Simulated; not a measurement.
Problem. GeI2 (CdI2 type, space group No. 164) is relaxed with DFT-PBE with PAW potentials. What lattice parameters of the conventional cell result?

Solution. a = 4.302 Å, c = 7.758 Å.

Problem. Give the free coordinates with the occupied sites.

Solution. In one choice of origin and axes:

```csv
atom,site,symmetry,x,y,z
Ge,1a,-3m.,0.0000,0.0000,0.0000
I,2d,3m.,0.3333,0.6667,0.2246
```

Problem. Is it a metal or does it have a gap at this level?

Solution. A gap of 2.01 eV, indirect.

Space group P-3m1 (CdI2 type). The workflow started from an entry of the Crystallography Open Database (COD), which files this formula under 2 space groups. Its standing as an ambient phase is unchecked. The cell was relaxed with PBE under the symmetry of its start; its stability against distortions is not shown here. The volume moved by 24 % from the start of the relaxation. A crystal of weakly bound layers computed without a dispersion correction: the cell and the soft elastic constants depend strongly on that. Scalar-relativistic: spin–orbit coupling is off unless named, which matters more the heavier the elements.

Potentials: the later of the program's two PAW sets.
